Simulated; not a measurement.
Input file for the program:

Input:
```yaml
crystal:
  lattice:
    - [1.6095459855, -2.2729652692, 0.0]
    - [1.6095459855, 2.2729652692, 0.0]
    - [0.0, 0.0, 4.5807863386]
  atoms:
    - { symbol: Nb, position: [0.0, 0.0, 0.0] }
    - { symbol: W, position: [0.5, 0.5, 0.5] }
kpoints:
  mp_grid: { grid: [15, 15, 9] }
hamiltonian:
  xc: r2scan
  pseudopotentials: { kind: paw }
scf:
  occupations: { method: gaussian, width: 0.1 }
relax:
  f_tol: 0.01
  max_steps: 60
  cell: { stress_tol: 0.015 }
output: { eigenvalues: true }
```

Output (shortened):

```
Pseudopotential: Nb, paw, valence charge 13
Pseudopotential: W, paw, valence charge 14
Functional definition: r2SCAN
Crystal: 2 atoms, lattice volume = 33.517 Å³
Basis set: ecut = 500 eV, 857 PW (Γ), exchange–correlation on 96×96×144 points (64 copies of the dense FFT grid, shifted against one another)
Bands: 18, of which v1, the nominal top of the filled ones, is band 14 counted from 1 (13 counted from 0)
Symmetry: 8 space group operations
Space group: Cmmm (ITA 65), of the structure as read, at distance tolerance 3.2e-5 Å
k-points: 320 of 2025
SCF 1 converged in 7 iterations: F = -14961.014296 eV  dr2 = 3.22e-8
relax step   1: F+E_penalty+E_count = -14961.01429570 eV  Δ(F+E_penalty+E_count) = +0.000e0 eV  max|allowed force component| = 0.0 eV/Å  Δτ_max = 0.0000 Å  P = -0.125 GPa  Ω = 33.517 Å³  (7 SCF iters, dr2 threshold 1.00e-7 eV, accepted)
Crystal: 2 atoms, lattice volume = 33.448 Å³
the search or the solves at the SCF's close seem to have found levels that the self-consistency loop had missed (the run counts 1) …
SCF 2 converged in 6 iterations: F = -14961.014403 eV  dr2 = 2.00e-8
relax step   2: F+E_penalty+E_count = -14961.01440256 eV  Δ(F+E_penalty+E_count) = -1.069e-4 eV  max|allowed force component| = 0.0 eV/Å  Δτ_max = 0.0000 Å  P = +0.381 GPa  Ω = 33.448 Å³  energy of the carried Pulay correction = +4.016e-5 eV  (6 SCF iters, …
Crystal: 2 atoms, lattice volume = 33.515 Å³
Basis set: ecut = 500 eV, 865 PW (Γ), exchange–correlation on 96×96×144 points (64 copies of the dense FFT grid, shifted against one another)
the search or the solves at the SCF's close seem to have found levels that the self-consistency loop had missed (the run counts 1) …
SCF 3 converged in 5 iterations: F = -14961.014441 eV  dr2 = 1.03e-7
relax step   3: F+E_penalty+E_count = -14961.01444100 eV  Δ(F+E_penalty+E_count) = -3.844e-5 eV  max|allowed force component| = 0.0 eV/Å  Δτ_max = 0.0000 Å  P = -0.102 GPa  Ω = 33.515 Å³  energy of the carried Pulay correction = +2.951e-6 eV  (5 SCF iters, …
Crystal: 2 atoms, lattice volume = 33.499 Å³
SCF 4 converged in 5 iterations: F = -14961.014460 eV  dr2 = 1.39e-8
relax step   4: F+E_penalty+E_count = -14961.01445965 eV  Δ(F+E_penalty+E_count) = -1.865e-5 eV  max|allowed force component| = 0.0 eV/Å  Δτ_max = 0.0000 Å  P = +0.006 GPa  Ω = 33.499 Å³  energy of the carried Pulay correction = +1.130e-5 eV  (5 SCF iters, …
Crystal: 2 atoms, lattice volume = 33.500 Å³
SCF 5 converged in 6 iterations: F = -14961.014459 eV  dr2 = 7.16e-12
relax step   5: F+E_penalty+E_count = -14961.01445936 eV  Δ(F+E_penalty+E_count) = +2.899e-7 eV  max|allowed force component| = 0.0 eV/Å  Δτ_max = 0.0000 Å  P =  0.000 GPa  Ω = 33.500 Å³  energy of the carried Pulay correction = +1.081e-5 eV  (6 SCF iters, …
Crystal: 2 atoms, lattice volume = 33.500 Å³
SCF 6 converged in 7 iterations: F = -14961.014451 eV  dr2 = 5.53e-14
relax step   6: F+E_penalty+E_count = -14961.01445133 eV  Δ(F+E_penalty+E_count) = +8.031e-6 eV  max|allowed force component| = 0.0 eV/Å  Δτ_max = 0.0000 Å  P =  0.000 GPa  Ω = 33.500 Å³  stress off target by 4.51e-3 GPa  SCF on the basis re-selected at this …
SCF converged after 7 iterations
Free energy (F): -14961.014451 eV
Harris-Foulkes:  -14961.014451 eV  (|F-HF|=1.82e-12)
Internal energy: -14961.007948 eV  (E = F + TS)
E sigma→0 (E₀):  -14961.011200 eV
Entropy (-TS):   -0.006503 eV (-3.252 meV/atom)
Fermi energy:    19.830287 eV
--- Per-component energies (eV) ---
  E_band       = -172.929089
  E_kinetic    = 845.372763
  E_local      = -1290.686534  (includes V_loc(G=0)·N_el)
  E_nonlocal   = 120.925896
  E_hartree    = 430.851341
  E_xc         = -418.991156
  E_vxc        = -497.213335  (∫ρ·V_xc dr)
  E_paw        = -11683.409943  (= ΣΔE_a)
  E_vpaw       = -241.448359  (= ΣTr[D̂ρ^β])
  E_aug_tail   = -0.000043  (compensation charges beyond the density's cutoff)
  E_vtau       = 28.417840  (kinetic-family band-sum trace: ∫τ·v_τ [+ j·A + Jᵃ·Aᵃ] dr)
  E_ewald      = -2964.289892
  E_core_change = -0.780379  (= ΣΔE_core)
  E_smearing   = -0.006503  (= −TS)
  E_closure    = 0.000000  (closes the sum)
  Σ components = -14961.014451   (vs F -14961.014451, Δ=0.00e0)
--- Forces (eV/Å), atoms counted from 1 ---
  atom   1  Nb     0.00000000     0.00000000     0.00000000
  atom   2  W      0.00000000     0.00000000     0.00000000
  max |Σ_I F_I| component: 0.0 eV/Å
--- Stress (GPa, compression-positive) ---
        0.004275       0.000000       0.000000
        0.000000      -0.000736       0.000000
        0.000000       0.000000      -0.004506
  P = ⅓ Tr σ = -0.0003 GPa (-0.003 kbar)
--- Band table (eV; the first three rows and the last of 320) ---
  k-point 0: bands = ["-55.3824", "-36.1251", "-19.0944", "-18.6587", "-18.4456", "-11.4656", "-10.9052", "-10.6589", "11.8294", "15.1625", "17.4203", "19.7725", "19.8025", "19.8661", "21.6681", "22.9493", "23.1667", "23.5594"]
  k-point 1: bands = ["-55.3824", "-36.1254", "-19.0882", "-18.6583", "-18.4456", "-11.4792", "-10.9068", "-10.6589", "11.9644", "15.2052", "17.4707", "19.7517", "19.7810", "19.9404", "21.2746", "22.8913", "23.1572", "23.5059"]
  k-point 2: bands = ["-55.3823", "-36.1264", "-19.0724", "-18.6572", "-18.4455", "-11.5139", "-10.9106", "-10.6588", "12.3430", "15.3044", "17.6159", "19.5498", "19.6569", "20.3478", "20.4476", "22.6455", "23.1346", "23.3752"]
  k-point 319: bands = ["-55.2795", "-35.8264", "-19.4292", "-19.0595", "-18.8695", "-12.1488", "-11.5186", "-11.2707", "15.9520", "16.5130", "16.9143", "17.8049", "19.6838", "20.8029", "21.0093", "21.9245", "25.8025", "26.4753"]
--- Relaxed structure (5 steps of the walk, 5 accepted, 1 SCFs on fresh bases) ---
  F+E_penalty+E_count = -14961.01445133 eV   max|allowed force component| = 0.0 eV/Å   (the final SCF, on the basis selected at the relaxed cell)
  cell:  # Å, volume = 33.5002 Å³
    - [1.6084374971095543, -2.279353943250854, 0.0]
    - [1.6084374971095543, 2.279353943250854, 0.0]
    - [0.0, 0.0, 4.568797232718487]
  atoms:
    - { symbol: Nb, position: [0.0, 0.0, 0.0] }
    - { symbol: W, position: [0.5, 0.5, 0.5] }
```

Cost: very roughly 2.8 core-minutes on shared cores.

The first step of the workflow began from a Materials Project structure, measured or hypothetical; the Crystallography Open Database copy checked does not list it. With Nb and W taken as one species the cell has the higher symmetry Im-3m, so it may be an ordered model of a mixed-site phase. Its standing as an ambient phase is unchecked. The r²SCAN relaxation kept the symmetry of its start; its stability against distortions is not shown here. The run is not spin-polarised. Spin–orbit coupling is left out wherever it is not named.

Potentials: the later of the program's two PAW sets.

The program is a plane-wave DFT code.
